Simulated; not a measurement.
Here is the system:

Si:
```
Si
1.0
    1.91196    -5.34821     0.00000
    1.91196     5.34821     0.00000
    0.00000     0.00000    12.65235
Si
12
Direct
  0.75702   0.24298   0.44510
  0.24298   0.75702   0.55490
  0.24298   0.75702   0.94510
  0.75702   0.24298   0.05490
  0.42873   0.57127   0.65720
  0.57127   0.42873   0.34280
  0.57127   0.42873   0.15720
  0.42873   0.57127   0.84280
  0.97118   0.02882   0.40937
  0.02882   0.97118   0.59063
  0.02882   0.97118   0.90937
  0.97118   0.02882   0.09063
```

This is the PBEsol-relaxed structure. x, y and z are the axes in which the lattice vectors are written.

Task: All from the unnamed program at the PBEsol level (PAW), unless another level is named. Estimate the electron effective mass.

Result: 0.13, 0.32, 2.4 mₑ (principal values).

Task: Give the band gap.

Result: 0.39 eV (indirect).

Task: Predict the hole effective mass.

Result: 0.14, 0.42, 2.0 mₑ (principal values).

Task: And the conduction-band minimum?

Result: on the Γ–Y line, 76 % of the way from Γ (k = 0.380, -0.380, 0.000) (2 equivalent valleys).

Space group Cmcm. The first step of the workflow began from a Materials Project structure, measured or hypothetical; the Crystallography Open Database copy checked does not list it. It is not the phase usual at ambient conditions (space group No. 227). The cell was relaxed with PBEsol under the symmetry of its start; its stability against distortions is not shown here.

Potentials: the later of the program's two PAW sets.
